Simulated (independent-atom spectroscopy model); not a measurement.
Simulated for a thin foil from relativistic binary-encounter-Bethe cross sections with tabulated yields, Coster-Kronig feeding and branching; no absorption or detector response. Only a fixed set of main lines is modelled (Kα, Kβ; from Sc Lℓ, Lη, Lα, Lβ1-4,6,15, Lγ1-3; from Gd Mα and Mβ, which are rough), and Siegbahn partners within 80 eV are merged at their weighted mean. Lines under 0.5 % are left out. Conditions: 300 keV beam, spectrum up to 40 keV.

Q: Which composition gives this spectrum?

| energy (keV) | relative intensity |
| --- | --- |
| 0.525 | 100.0 |
| 0.884 | 3.6 |
| 0.907 | 1.3 |
| 1.012 | 64.3 |
| 1.035 | 25.0 |
| 1.107 | 3.4 |
| 2.307 | 41.2 |
| 2.464 | 2.5 |
| 8.631 | 63.9 |
| 9.572 | 8.8 |

In this model the signal per atom, relative to the largest, is 0.519 for the peak at 0.525, 1.00 for the peak at 1.012, 0.961 for the peak at 2.307.

A. Zn₂S₃O₉
B. Zn₂S₂O₉
C. Zn₂S₂O₅
D. Zn₃S₂O₉

A: D. Assignments: 0.525 O Kα1,2, 0.884 Zn Lℓ, 0.907 Zn Lη, 1.012 Zn Lα1,2, 1.035 Zn Lβ1, 1.107 Zn Lβ3,4, 2.307 S Kα1,2, 2.464 S Kβ1,3, 8.631 Zn Kα1,2, 9.572 Zn Kβ1,3. Intensity over signal per atom gives O 100.0/0.519 ≈ 190, Zn 64.3/1.00 ≈ 64, S 41.2/0.961 ≈ 43, in the ratio 9 : 3 : 2.
